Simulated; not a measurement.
**Settings compared: KGe2Te2**

The input file (plane waves):

```yaml
crystal:
  lattice:
    - [0.0, 4.63864, 0.0]
    - [4.63864, 0.0, 0.0]
    - [2.31932, 2.31932, -6.124482]
  atoms:
    - { symbol: Ge, position: [0.38, 0.38, 0.24] }
    - { symbol: Ge, position: [0.62, 0.62, 0.76] }
    - { symbol: Te, position: [0.75, 0.25, 0.5] }
    - { symbol: Te, position: [0.25, 0.75, 0.5] }
    - { symbol: K, position: [0.0, 0.0, 0.0] }
  symmetry: { tolerance: 0.0003 }
kpoints:
  mp_grid: { grid: [4, 4, 4], shift: [0, 0, 0] }
magnetization:
  spin_polarized: false
scf:
  occupations: { method: methfessel_paxton, width: 0.0101 }
hamiltonian:
  pseudopotentials: { kind: paw }
  xc: lda
basis:
  ecutwfc: 420
output:
  forces: true
  stress: true
  eigenvalues: true
  write_density: true
  write_potential: true
  elf: true
  volumetric_format: npy
```

The command:

```bash
dft run input.yaml --threads 1 --pin off --max-ram 2560MiB --backend cpu --events-out ev --progress --plain --runs-dir out
```

Origin of the cell: a known structure type with other elements, at an estimated volume, so it need not be a known compound.

Output of this run (shortened):

```
Pseudopotentials: kind: paw
Pseudopotential: Ge, paw, valence charge 14, recommended cutoff 420 eV (normal), Ge.paw
Pseudopotential: Te, paw, valence charge 16, recommended cutoff 420 eV (normal), Te.paw
Pseudopotential: K, paw, valence charge 9, recommended cutoff 420 eV (normal), K.paw
Functional definition: SPW92
  exchange = slater_x
  correlation = pw_c
Crystal: 5 atoms, lattice volume = 131.780 Å³
Basis set: ecut = 420 eV, 2557 PW (Γ)
Bands: 42, of which v1, the nominal top of the filled ones, is band 35 counted from 1 (34 counted from 0)
Symmetry: 16 space group operations
Space group: I4/mmm (ITA 139), of the structure as read, at distance tolerance 1.5e-3 Å
k-points: 13 of 64
[… 8 lines left out …]
Initial density: superposition of atomic densities (neutral atoms: chi_scale 0, normalization atom), corrected by the library's trained network
Functional: x = slater, c = lda
SCF iter   1: F=—  HF=-23581.401371 eV  Δρ=5.43e-3  dr2=3.49e-2
SCF iter   2: F=—  HF=-23581.393760 eV  S|Δr|=    0.00e0  Δρ=2.34e-3  dr2=2.35e-2  defer=26
SCF iter   3: F=—  HF=-23581.390274 eV  S|Δr|=    0.00e0  Δρ=9.14e-4  dr2=1.10e-3  defer=26
SCF iter   4: F=—  HF=-23581.390380 eV  S|Δr|=    0.00e0  Δρ=9.36e-4  dr2=4.81e-3  defer=26
SCF iter   5: F=—  HF=-23581.390096 eV  S|Δr|=    0.00e0  Δρ=4.67e-4  dr2=7.07e-4  defer=26
[… 4 lines left out …]
SCF iter  10: F=—  HF=-23581.389996 eV  S|Δr|=    0.00e0  Δρ=2.61e-5  dr2=1.49e-6  defer=26
SCF iter  11: F=—  HF=-23581.389996 eV  S|Δr|=    0.00e0  Δρ=1.08e-5  dr2=3.91e-7  defer=26
SCF iter  12: F=—  HF=-23581.389996 eV  S|Δr|=    0.00e0  Δρ=8.07e-6  dr2=1.95e-7  defer=26
SCF iter  13: F=—  HF=-23581.389996 eV  S|Δr|=    0.00e0  Δρ=6.42e-6  dr2=1.13e-7
SCF iter  14: F=-23581.389996 eV  HF=-23581.389996 eV  S|Δr|=    0.00e0  Δρ=2.46e-6  dr2=9.36e-9
SCF 1 converged in 14 iterations: F = -23581.389996 eV  dr2 = 9.36e-9
SCF converged after 14 iterations
Stability not checked: this state was not tested for a lower state beside it, because cold or Methfessel-Paxton smearing, or corrected tetrahedra, fill the levels in a way that the test cannot read (fill_not_monotonic; […]
Free energy (F): -23581.389996 eV
Harris-Foulkes:  -23581.389996 eV  (|F-HF|=3.31e-10)
Internal energy: -23581.389438 eV  (E = F + TS)
E sigma→0 (E₀):  -23581.389856 eV
Entropy (-TS):   -0.000558 eV (-0.112 meV/atom)
Fermi energy:    9.650123 eV
--- Per-component energies (eV) ---
  E_band       = -868.442585
  E_kinetic    = 846.793083
  E_local      = -8284.091334  (includes V_loc(G=0)·N_el)
  E_nonlocal   = 241.779427
  E_hartree    = 4123.907599
  E_xc         = -535.191858
  E_vxc        = -508.409955  (∫ρ·V_xc dr)
  E_paw        = -13636.058480  (= ΣΔE_a)
  E_vpaw       = -1412.326068  (= ΣTr[D̂ρ^β])
  E_aug_tail   = 0.000144  (compensation charges beyond the density's cutoff)
  E_ewald      = -6343.959494
  E_core_change = 5.431475  (= ΣΔE_core)
  E_smearing   = -0.000558  (= −TS)
  Σ components = -23581.389996   (vs F -23581.389996, Δ=0.00e0)
--- Forces (eV/Å), atoms counted from 1 ---
  atom   1  Ge    -0.000000     0.000000     0.117751
  atom   2  Ge     0.000000     0.000000    -0.117751
  atom   3  Te    -0.000000     0.000000    -0.000000
  atom   4  Te     0.000000     0.000000    -0.000000
  atom   5  K      0.000000     0.000000     0.000000
  max |Σ_I F_I| component: 2.98e-19 eV/Å
--- Stress (GPa, compression-positive) ---
        9.861747      -0.000000      -0.000000
       -0.000000       9.861747      -0.000000
       -0.000000      -0.000000      -0.373932
  P = ⅓ Tr σ = 6.4499 GPa (64.499 kbar)
```

The same input was run again with these changes:

1. `scf.lower_state_search` default → standard
2. `basis.ecutwfc` 420 → "14.7 Ry"; `crystal.symmetry` { tolerance: 0.0003 } → { detect: false }
3. `hamiltonian.xc` lda → r2scan
4. `hamiltonian.hubbard` default → { sites: [{ species: Te, l: p, u_eff: 20.0 }] }; `scf.max_iter` default → 50

| run | end | SCF iterations | P (GPa) | max force component (eV/Å) | moment (μB) | ΔE(σ→0) (meV/atom) |
| --- | --- | --- | --- | --- | --- | --- |
| base | converged | 14 | 6.45 | 0.118 | – | 0 |
| 1 | converged | 14 | 6.45 | 0.118 | – | 0.00 |
| 2 | converged | 15 | 3.42 | 0.133 | – | 6448.85 |
| 3 | converged | 10 | 10.13 | 0.192 | – | – |
| 4 | converged | 11 | 13.04 | 1.014 | – | – |

Energies are compared only where functional, datasets, charge and starting cell are the same.

Not properties of the system: run 2 (too coarse or loose: `basis.ecutwfc` = "14.7 Ry"), run 4 (an enormous U).

Caveats of the base run: no moments, though an odd count or open d shells may carry them; no spin-orbit coupling, though heavy elements are present; the k mesh is coarse if the cell is a metal.

Run 2: the cutoff lies below the datasets' advice.
Run 3: the cutoff lies below the datasets' advice.

The base run took 6.7 s on 1 thread of Arm Neoverse V2, with other jobs on the host, peak memory 0.38 GiB, from the program's own first density.
